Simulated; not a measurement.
Simulated powder pattern, Cu Kα, λ = 1.54184 Å (kinematic, ideal powder, no thermal factors, no anomalous dispersion; the 30 strongest lines at most, above 1 %, up to 2θ = 90°):

```tsv
2θ (°)	I/Imax (%)
34.15	100
39.63	68
57.30	46
68.42	44
71.92	16
85.38	7.7
```

The pattern belongs to a structure relaxed with DFT-PBE with PAW potentials.

**Question.** Which of these materials gives this?
A. RbBr, rock salt
B. RbCl, rock salt
C. PbS, rock salt
D. HfN, rock salt

**Answer.** D, HfN, rock salt

**Question.** Give the lattice parameters.

**Answer.** a = 4.548 Å.

Space group Fm-3m (rock salt). Symmetry was held in the PBE relaxation. The run is not spin-polarised. Spin–orbit coupling is left out wherever it is not named.

Potentials: the later of the program's two PAW sets.
